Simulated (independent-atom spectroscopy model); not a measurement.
# X-ray reflectivity of V / Be / Si

Calculated: specular X-ray reflectivity by Parratt recursion with Névot-Croce roughness and Henke factors; no beam divergence or background; θ is the grazing angle of incidence, not 2θ. Photon energy 8047.8 eV; layers from the top.

```csv
layer,density (g/cm³),thickness (nm),roughness of its top (nm)
V,5.39,2.12,0.42
Be,1.63,2.56,0.71
Si,2.33,substrate,0.41
```

(θ (°), log₁₀ R): (0.100, -0.03), (0.150, -0.05), (0.200, -0.09), (0.250, -0.91), (0.300, -1.40), (0.350, -1.65), (0.400, -1.80), (0.450, -1.90), (0.500, -1.98), (0.550, -2.05), (0.600, -2.12), (0.650, -2.19), (0.700, -2.27), (0.750, -2.34), (0.800, -2.43), (0.850, -2.52), (0.900, -2.61), (0.950, -2.72), (1.000, -2.83), (1.050, -2.95), (1.100, -3.07), (1.150, -3.21), (1.200, -3.35), (1.250, -3.49), (1.300, -3.65), (1.350, -3.80), (1.400, -3.95), (1.450, -4.10), (1.500, -4.22), (1.550, -4.33), (1.600, -4.42), (1.650, -4.49), (1.700, -4.55), (1.750, -4.60), (1.800, -4.66), (1.850, -4.73), (1.900, -4.81), (1.950, -4.89), (2.000, -4.99), (2.050, -5.10)

The reflectivity stays below one half from 0.25° on. Away from its ends the grid shows no minima deeper than 0.02 in log₁₀ R, and log₁₀ R is -5.1 at 2.05°.
